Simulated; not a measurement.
Computed properties of CdTe

CdTe (rock salt, Fm-3m), a = 5.9976 Å, b = 5.9976 Å, c = 5.9976 Å, α = 90.00°, β = 90.00°, γ = 90.00°; the cell used has 2 atoms.

Space group Fm-3m (No. 225), rock salt; conventional cell a = 5.998 Å, b = 5.998 Å, c = 5.998 Å, α = 90.00°, β = 90.00°, γ = 90.00°.

Method: DFT-PBEsol with PAW potentials. The cell and atoms are relaxed at this level. Other levels are named where they apply.

**Cell and energy**

```yaml
volume_per_atom: 26.97 Å³
density: 7.39 g/cm³
Formation energy from the elements (no fitted shifts): -0.26 eV/atom
```

**Electronic structure**

```yaml
electronic_character: metallic (no gap)
Density of states at the Fermi level: 0.58 states/eV per atom (mean over ±0.08 eV)
Gap with spin–orbit coupling: none (metallic)
```

**Mechanics**

```yaml
Bulk modulus (Birch–Murnaghan fit): 561 kbar
Pressure derivative B′: 4.9
Elastic constants (relaxed ions, GPa): C11 = 103, C12 = 33.3, C44 = 17.0
mechanical_stability: stable (all eigenvalues of C positive)
hill_bulk_and_shear_moduli: 56.4 and 22.7 GPa
Young's modulus: 60.0 GPa
Poisson's ratio: 0.32
debye_temperature_from_the_elastic_constants: 195 K
```

**Phonons**

```yaml
highest_zone_centre_frequency: 86 cm⁻¹
zone_centre_stability: no imaginary mode at Γ
```

This is a known high-pressure phase of the composition, computed here at zero pressure and temperature. Symmetry was held in the PBEsol relaxation. As this level gives no gap, shear constants depend on the k-mesh and smearing (Fermi–Dirac, 0.1 eV here). As this level gives no gap, phonon frequencies hold no LO–TO term and depend on the k-mesh and smearing (Fermi–Dirac, 0.1 eV here). The references are the lowest solids computed at this level, not always the standard phases. Spin–orbit coupling is left out wherever it is not named.

Potentials: the earlier of the program's two PAW sets. The files were generated under PBE; for other functionals the program regenerates the frozen cores, and for LDA and PBEsol the local potential too.
